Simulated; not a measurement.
**HfTe₂: computed property card**

HfTe$_{2}$:
```
CELL_PARAMETERS angstrom
      3.98008     0.00000     0.00000
     -1.99004     3.44685     0.00000
      0.00000     0.00000     7.20059
ATOMIC_POSITIONS crystal
  Hf 0.00000 0.00000 0.00000
  Te 0.33333 0.66667 0.24581
  Te 0.66667 0.33333 0.75419
```

Space group P-3m1 (No. 164), CdI2 type; conventional cell a = b = 3.980 Å, c = 7.201 Å, α = β = 90.00°, γ = 120.00°.

Method: DFT-PBE with PAW potentials. Structure relaxed to zero pressure with the same functional. Other levels are named where they apply.

Cell and energy:

```yaml
volume_per_atom: 32.93 Å³
density: 7.29 g/cm³
Formation energy from the elements (no fitted shifts): -0.83 eV/atom
```

Electronic structure:

```yaml
electronic_character: metallic (no gap)
Density of states at the Fermi level: 0.22 states/eV per atom (mean over ±0.08 eV)
```

The workflow started from a Materials Project entry (that database holds measured and hypothetical structures alike); the Crystallography Open Database copy checked does not list it. Whether it is the stable phase at ambient conditions was not checked. The cell was relaxed with PBE under the symmetry of its start; its stability against distortions is not shown here. No spin polarisation was allowed. A crystal of weakly bound layers computed without a dispersion correction: the cell and the soft elastic constants depend strongly on that. The references are the lowest solids computed at this level, not always the standard phases. Scalar-relativistic: spin–orbit coupling is off unless named, which matters more the heavier the elements.

Potentials: the later of the program's two PAW sets.
